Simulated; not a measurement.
Input:

Input:
```yaml
crystal:
  lattice:
    - [5.7845784245, 0.0, 0.0]
    - [0.0, 3.5458786893, 0.0]
    - [0.0, 0.0, 6.2961485947]
  atoms:
    - { symbol: Ge, position: [0.814142096, 0.75, 0.577197705] }
    - { symbol: Ge, position: [0.185857904, 0.25, 0.422802295] }
    - { symbol: Ge, position: [0.685857904, 0.25, 0.077197705] }
    - { symbol: Ge, position: [0.314142096, 0.75, 0.922802295] }
    - { symbol: Pd, position: [0.9968410205, 0.75, 0.1912985535] }
    - { symbol: Pd, position: [0.0031589795, 0.25, 0.8087014465] }
    - { symbol: Pd, position: [0.5031589795, 0.25, 0.6912985535] }
    - { symbol: Pd, position: [0.4968410205, 0.75, 0.3087014465] }
kpoints:
  mp_grid: { grid: [7, 12, 7] }
hamiltonian:
  xc: r2scan
  pseudopotentials: { kind: paw }
scf:
  occupations: { method: gaussian, width: 0.05 }
relax:
  f_tol: 0.01
  max_steps: 60
  cell: { stress_tol: 0.015 }
output: { eigenvalues: true }
```

Output (shortened):

```
Pseudopotential: Ge, paw, valence charge 14
Pseudopotential: Pd, paw, valence charge 18
Functional definition: r2SCAN
Crystal: 8 atoms, lattice volume = 129.143 Å³
Basis set: ecut = 500 eV, 3279 PW (Γ), exchange–correlation on 180×108×192 points (64 copies of the dense FFT grid, shifted against one another)
Bands: 77, of which v1, the nominal top of the filled ones, is band 64 counted from 1 (63 counted from 0)
Symmetry: 8 space group operations
Space group: Pnma (ITA 62), of the structure as read, at distance tolerance 5.1e-5 Å
k-points: 112 of 588
SCF 1 converged in 8 iterations: F = -45157.952164 eV  dr2 = 3.93e-8
relax step   1: F+E_penalty+E_count = -45157.95216385 eV  Δ(F+E_penalty+E_count) = +0.000e0 eV  max|allowed force component| = 1.494e-2 eV/Å  Δτ_max = 0.0000 Å  P = -0.058 GPa  Ω = 129.143 Å³  (8 SCF iters, dr2 threshold 1.00e-7 eV, accepted)
Crystal: 8 atoms, lattice volume = 129.037 Å³
Basis set: ecut = 500 eV, 3271 PW (Γ), exchange–correlation on 180×108×192 points (64 copies of the dense FFT grid, shifted against one another)
SCF 2 converged in 6 iterations: F = -45157.954203 eV  dr2 = 7.57e-8
relax step   2: F+E_penalty+E_count = -45157.95420320 eV  Δ(F+E_penalty+E_count) = -2.039e-3 eV  max|allowed force component| = 7.574e-3 eV/Å  Δτ_max = 0.0059 Å  P = +0.035 GPa  Ω = 129.037 Å³  energy of the carried Pulay correction = +1.093e-4 eV  (6 SCF …
Crystal: 8 atoms, lattice volume = 129.142 Å³
Basis set: ecut = 500 eV, 3291 PW (Γ), exchange–correlation on 180×108×192 points (64 copies of the dense FFT grid, shifted against one another)
the search or the solves at the SCF's close seem to have found levels that the self-consistency loop had missed (the run counts 1) …
SCF 3 converged in 7 iterations: F = -45157.955283 eV  dr2 = 7.93e-8
relax step   3: F+E_penalty+E_count = -45157.95528281 eV  Δ(F+E_penalty+E_count) = -1.080e-3 eV  max|allowed force component| = 7.685e-3 eV/Å  Δτ_max = 0.0066 Å  P = -0.072 GPa  Ω = 129.142 Å³  energy of the carried Pulay correction = +1.198e-6 eV  (7 SCF …
Crystal: 8 atoms, lattice volume = 128.911 Å³
Basis set: ecut = 500 eV, 3299 PW (Γ), exchange–correlation on 180×108×192 points (64 copies of the dense FFT grid, shifted against one another)
SCF 4 converged in 7 iterations: F = -45157.954399 eV  dr2 = 3.22e-8
relax step   4: F+E_penalty+E_count = -45157.95439946 eV  Δ(F+E_penalty+E_count) = +8.833e-4 eV  max|allowed force component| = 1.508e-2 eV/Å  Δτ_max = 0.0102 Å  P = +0.228 GPa  Ω = 128.911 Å³  energy of the carried Pulay correction = +2.387e-4 eV  (7 SCF …
Crystal: 8 atoms, lattice volume = 129.105 Å³
SCF 5 converged in 11 iterations: F = -45157.955619 eV  dr2 = 1.54e-12
relax step   5: F+E_penalty+E_count = -45157.95561865 eV  Δ(F+E_penalty+E_count) = -3.358e-4 eV  max|allowed force component| = 2.273e-3 eV/Å  Δτ_max = 0.0037 Å  P = +0.003 GPa  Ω = 129.105 Å³  energy of the carried Pulay correction = +3.924e-5 eV  (11 SCF iters, accepted)
Crystal: 8 atoms, lattice volume = 129.111 Å³
SCF 6 converged in 7 iterations: F = -45157.955620 eV  dr2 = 1.18e-9
relax step   6: F+E_penalty+E_count = -45157.95561984 eV  Δ(F+E_penalty+E_count) = -1.188e-6 eV  max|allowed force component| = 2.108e-3 eV/Å  Δτ_max = 0.0015 Å  P = -0.008 GPa  Ω = 129.111 Å³  energy of the carried Pulay correction = +3.278e-5 eV  (7 SCF …
Crystal: 8 atoms, lattice volume = 129.104 Å³
SCF 7 converged in 7 iterations: F = -45157.955634 eV  dr2 = 1.92e-10
relax step   7: F+E_penalty+E_count = -45157.95563382 eV  Δ(F+E_penalty+E_count) = -1.398e-5 eV  max|allowed force component| = 8.052e-5 eV/Å  Δτ_max = 0.0006 Å  P = +0.001 GPa  Ω = 129.104 Å³  energy of the carried Pulay correction = +4.012e-5 eV  (7 SCF …
Crystal: 8 atoms, lattice volume = 129.104 Å³
SCF 8 converged in 7 iterations: F = -45157.955661 eV  dr2 = 5.15e-12
relax step   8: F+E_penalty+E_count = -45157.95566092 eV  Δ(F+E_penalty+E_count) = -2.710e-5 eV  max|allowed force component| = 1.792e-4 eV/Å  Δτ_max = 0.0000 Å  P = +0.001 GPa  Ω = 129.104 Å³  stress off target by 1.12e-2 GPa  SCF on the basis re-selected at …
SCF converged after 7 iterations
Free energy (F): -45157.955661 eV
Harris-Foulkes:  -45157.955661 eV  (|F-HF|=0.00e0)
Internal energy: -45157.952887 eV  (E = F + TS)
E sigma→0 (E₀):  -45157.954274 eV
Entropy (-TS):   -0.002774 eV (-0.347 meV/atom)
Fermi energy:    15.975286 eV
--- Per-component energies (eV) ---
  E_band       = -1205.883634
  E_kinetic    = 2506.592527
  E_local      = -16310.350336  (includes V_loc(G=0)·N_el)
  E_nonlocal   = 2544.392152
  E_hartree    = 6932.048339
  E_xc         = -920.867063
  E_vxc        = -1209.106884  (∫ρ·V_xc dr)
  E_paw        = -23221.587758  (= ΣΔE_a)
  E_vpaw       = -2686.953944  (= ΣTr[D̂ρ^β])
  E_aug_tail   = 0.000503  (compensation charges beyond the density's cutoff)
  E_vtau       = 85.445778  (kinetic-family band-sum trace: ∫τ·v_τ [+ j·A + Jᵃ·Aᵃ] dr)
  E_ewald      = -16682.029842
  E_core_change = -6.151409  (= ΣΔE_core)
  E_smearing   = -0.002774  (= −TS)
  E_closure    = 0.000000  (closes the sum)
  Σ components = -45157.955661   (vs F -45157.955661, Δ=0.00e0)
--- Forces (eV/Å), atoms counted from 1 ---
  atom   1  Ge     0.00003181     0.00000000     0.00007962
  atom   2  Ge    -0.00003181     0.00000000    -0.00007962
  atom   3  Ge    -0.00003181     0.00000000     0.00007962
  atom   4  Ge     0.00003181     0.00000000    -0.00007962
  atom   5  Pd     0.00000965     0.00000000     0.00017922
  atom   6  Pd    -0.00000965     0.00000000    -0.00017922
  atom   7  Pd    -0.00000965     0.00000000     0.00017922
  atom   8  Pd     0.00000965     0.00000000    -0.00017922
  max |Σ_I F_I| component: 9.97e-18 eV/Å
--- Stress (GPa, compression-positive) ---
       -0.009028       0.000000       0.000000
        0.000000       0.011208       0.000000
        0.000000       0.000000      -0.000466
  P = ⅓ Tr σ = 0.0006 GPa (0.006 kbar)
--- Band table (eV; the first three rows and the last of 112) ---
  k-point 0: bands = ["-71.7506", "-71.7445", "-71.7432", "-71.7371", "-36.7121", "-36.7094", "-36.6997", "-36.6958", "-36.6454", "-36.6443", "-36.6321", "-36.6219", "-36.6088", "-36.6042", "-36.6007", "-36.5939", "-9.6580", "-9.6535", "-9.6395", "-9.6377", …
  k-point 1: bands = ["-71.7504", "-71.7454", "-71.7422", "-71.7372", "-36.7118", "-36.7093", "-36.6996", "-36.6961", "-36.6455", "-36.6445", "-36.6317", "-36.6226", "-36.6084", "-36.6035", "-36.6011", "-36.5943", "-9.6577", "-9.6537", "-9.6393", "-9.6377", …
  k-point 2: bands = ["-71.7499", "-71.7468", "-71.7408", "-71.7377", "-36.7110", "-36.7091", "-36.6992", "-36.6970", "-36.6457", "-36.6449", "-36.6306", "-36.6244", "-36.6072", "-36.6022", "-36.6016", "-36.5954", "-9.6570", "-9.6541", "-9.6388", "-9.6377", …
  k-point 111: bands = ["-71.7443", "-71.7443", "-71.7426", "-71.7426", "-36.6912", "-36.6912", "-36.6866", "-36.6866", "-36.6586", "-36.6586", "-36.6402", "-36.6402", "-36.6138", "-36.6138", "-36.6114", "-36.6114", "-9.6409", "-9.6409", "-9.6406", "-9.6406", …
--- Relaxed structure (7 steps of the walk, 6 accepted, 1 SCFs on fresh bases) ---
  F+E_penalty+E_count = -45157.95566092 eV   max|allowed force component| = 1.792e-4 eV/Å   (the final SCF, on the basis selected at the relaxed cell)
  cell:  # Å, volume = 129.1039 Å³
    - [5.727916648888173, 0.0, 0.0]
    - [0.0, 3.592418425948556, 0.0]
    - [0.0, 0.0, 6.274161346698585]
  atoms:
    - { symbol: Ge, position: [0.8151981354344026, 0.7499999999999998, 0.5791978206919716] }
    - { symbol: Ge, position: [0.1848018645655974, 0.24999999999999994, 0.42080217930802843] }
    - { symbol: Ge, position: [0.6848018645655974, 0.24999999999999994, 0.07919782069197166] }
    - { symbol: Ge, position: [0.31519813543440256, 0.7499999999999998, 0.9208021793080284] }
    - { symbol: Pd, position: [0.9966424204658938, 0.7499999999999998, 0.19095285558802857] }
    - { symbol: Pd, position: [0.0033575795341062326, 0.24999999999999994, 0.8090471444119713] }
    - { symbol: Pd, position: [0.5033575795341062, 0.24999999999999994, 0.6909528555880287] }
    - { symbol: Pd, position: [0.4966424204658938, 0.7499999999999998, 0.3090471444119714] }
```

Cost: very roughly 18 core-minutes on shared cores.

The workflow started from a Materials Project entry (that database holds measured and hypothetical structures alike); the Crystallography Open Database files this formula in space group No. 62, but the cells were not matched. Its standing as an ambient phase is unchecked. The r²SCAN relaxation kept the symmetry of its start; whether a distortion lowers the energy is not shown. No spin polarisation was allowed. Spin–orbit coupling is left out wherever it is not named.

Potentials: the later of the program's two PAW sets.

The program is a plane-wave DFT code.
